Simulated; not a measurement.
An input:

Input:
```yaml
crystal:
  lattice:
    - [0.0, 2.7449633314, 2.7449633314]
    - [2.7449633314, 0.0, 2.7449633314]
    - [2.7449633314, 2.7449633314, 0.0]
  atoms:
    - { symbol: Ba, position: [0.0, 0.0, 0.0] }
    - { symbol: O, position: [0.5, 0.5, 0.5] }
kpoints:
  mp_grid: { grid: [7, 7, 7] }
hamiltonian:
  xc: hse06
  pseudopotentials: { kind: paw }
scf:
  occupations: { method: gaussian, width: 0.01 }
relax:
  f_tol: 0.01
  max_steps: 60
  cell: { stress_tol: 0.016 }
output: { eigenvalues: true }
```

### Question
How many symmetry operations and irreducible k-points will the run report?

### Answer
48 operations, 20 of 343 k-points.

### Question
With a cutoff of 420 eV, how many plane waves at Γ?

### Answer
869.

It took about 5 core-minutes (a rough figure) on shared server cores.

Space group Fm-3m (rock salt). Symmetry was held in the HSE06 relaxation. Spin–orbit coupling is left out wherever it is not named.

Potentials: the later of the program's two PAW sets.

The program is a plane-wave DFT code.
